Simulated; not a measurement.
GaAsO4 in space group P3_121 (No. 152; Ga on 3a, As on 3b, O on 6c, O on 6c) is relaxed with the unnamed program at the PBE level (PAW). What lattice parameters of the conventional cell result?

a = 5.114 Å, c = 11.633 Å.

Give the free coordinates with the occupied sites.

In one choice of origin and axes:

| atom | site | symmetry | x | y | z |
|---|---|---|---|---|---|
| Ga | 3a | .2. | 0.5442 | 0.5442 | 0.0000 |
| As | 3b | .2. | 0.5448 | 0.5448 | 0.5000 |
| O | 6c | 1 | 0.2906 | 0.4009 | 0.1271 |
| O | 6c | 1 | 0.0866 | 0.6892 | 0.2827 |

Is it a metal or does it have a gap at this level?

A gap of 3.18 eV, indirect.

The first step of the workflow began from a Materials Project structure, measured or hypothetical; the Crystallography Open Database files this formula in space group No. 152, but the cells were not matched. Its standing as an ambient phase is unchecked. The PBE relaxation kept the symmetry of its start; its stability against distortions is not shown here. Spin–orbit coupling is left out wherever it is not named.

Potentials: the later of the program's two PAW sets.
